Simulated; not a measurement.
According to the unnamed program at the PBE+D3(BJ) level (PAW), N in the tetragonal phase (P4_2/mnm; N on 4f) relaxes to a = 4.094 Å, c = 5.332 Å.

The Kohn–Sham gap is 6.98 eV (indirect). The valence maximum lies at A and the conduction minimum at Γ.

The start of the workflow was typed in or built on a structure type; the Crystallography Open Database copy checked does not list it. It is not the usual solid phase (space group No. 205). The cell was relaxed with PBE+D3(BJ) under the symmetry of its start; its stability against distortions is not shown here. The substance is a gas or liquid at ambient conditions.

Potentials: the later of the program's two PAW sets.
